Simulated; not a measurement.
## LiMg₂: how the smearing width on a coarse mesh moves the results

Theory: DFT PBE, scalar-relativistic, plane waves, PAW.

```cif
data_structure
_symmetry_space_group_name_H-M 'P 1'
_symmetry_Int_Tables_number 1
_cell_length_a 5.6982
_cell_length_b 5.6982
_cell_length_c 3.4649
_cell_angle_alpha 107.576
_cell_angle_beta 107.576
_cell_angle_gamma 35.284
_cell_volume 61.64
loop_
_atom_site_label
_atom_site_type_symbol
_atom_site_fract_x
_atom_site_fract_y
_atom_site_fract_z
_atom_site_occupancy
Li1 Li 0.50000 0.50000 0.50000 1
Mg1 Mg 0.84132 0.84132 0.84114 1
Mg2 Mg 0.15868 0.15868 0.15886 1
```

The plane-wave cutoff is 420 eV, the Γ-centred k-mesh is 6×6×6 and the spin treatment is unpolarised.

The atoms are held and the smearing width on a coarse mesh is swept. Energies are extrapolated to zero smearing and count from the reference run, 12×12×12 Γ-centred mesh, Gaussian smearing 0.1 eV. The cell isn't necessarily relaxed at this level. Pressure is positive in compression.

```tsv
rule, width (eV)	ΔE (meV/atom)	ΔF, free energy (meV/atom)	P (GPa)	largest change of a force component (eV/Å)
Gaussian 0.01	17.0	17.6	0.52	0.054
Gaussian 0.05	16.9	17.3	0.53	0.054
Gaussian 0.1	17.0	16.4	0.54	0.045
Gaussian 0.2	?	?	?	?
Gaussian 0.4	15.6	-1.31	0.65	0.009
```

Problem. Fill in the withheld rows.

Solution. The withheld rows:

| rule, width (eV) | ΔE (meV/atom) | ΔF, free energy (meV/atom) | P (GPa) | largest change of a force component (eV/Å) |
| --- | --- | --- | --- | --- |
| Gaussian 0.2 | 16.8 | 12.6 | 0.56 | 0.023 |

Cost: 5 timed runs behind this (PBE single point; inputs of 3 atoms) took 0.64 to 0.69 s of wall time each (median 0.68 s), on 2 threads (processor not recorded). The program was a development build.
